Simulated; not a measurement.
**Question.** NbGa$_{3}$ in space group I4/mmm (No. 139; Nb on 2a, Ga on 2b, Ga on 4d) is relaxed with r²SCAN (plane waves, PAW). What lattice parameters of the conventional cell result?

**Answer.** a = 3.791 Å, c = 8.722 Å.

The workflow started from a Materials Project entry (that database holds measured and hypothetical structures alike); the Crystallography Open Database files this formula in space group No. 139, but the cells were not matched. Its standing as an ambient phase is unchecked. The cell was relaxed with r²SCAN under the symmetry of its start; its stability against distortions is not shown here. No spin polarisation was allowed. Axis ratios of metals converge slowly with the k-mesh, so a and c are less sure than the volume.

Potentials: the later of the program's two PAW sets.
